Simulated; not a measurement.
ScAl3:
```cif
data_Al3Sc
_chemical_formula_sum 'Sc1 Al3'
_space_group_name_H-M_alt 'P 1'
_space_group_IT_number 1
_cell_length_a 4.10519
_cell_length_b 4.10519
_cell_length_c 4.10519
_cell_angle_alpha 90.000
_cell_angle_beta 90.000
_cell_angle_gamma 90.000
loop_
_space_group_symop_operation_xyz
  'x, y, z'
loop_
_atom_site_label
_atom_site_type_symbol
_atom_site_fract_x
_atom_site_fract_y
_atom_site_fract_z
_atom_site_occupancy
Sc1 Sc 0.00000 0.00000 0.00000 1
Al1 Al 0.50000 0.00000 0.50000 1
Al2 Al 0.00000 0.50000 0.50000 1
Al3 Al 0.50000 0.50000 0.00000 1
```

Relaxed with PBE.

Question: Decompose the optical modes at the zone centre into irreducible representations, and say which are infrared and Raman allowed.

Answer: Point group m-3m: Γ_opt = 2T1u + T2u. Infrared: T1u. Raman: none.

Question: Assign frequencies (DFPT, plane-wave PAW PBE).

Answer: T1u 232, T2u 252, T1u 328 cm⁻¹.

Space group Pm-3m (Cu3Au type). The cell was relaxed with PBE under the symmetry of its start; of distortions, only those at the zone centre were tested. The run is not spin-polarised. As this level gives no gap, phonon frequencies hold no LO–TO term and depend on the k-mesh and smearing (Fermi–Dirac, 0.1 eV here).

Potentials: the later of the program's two PAW sets.
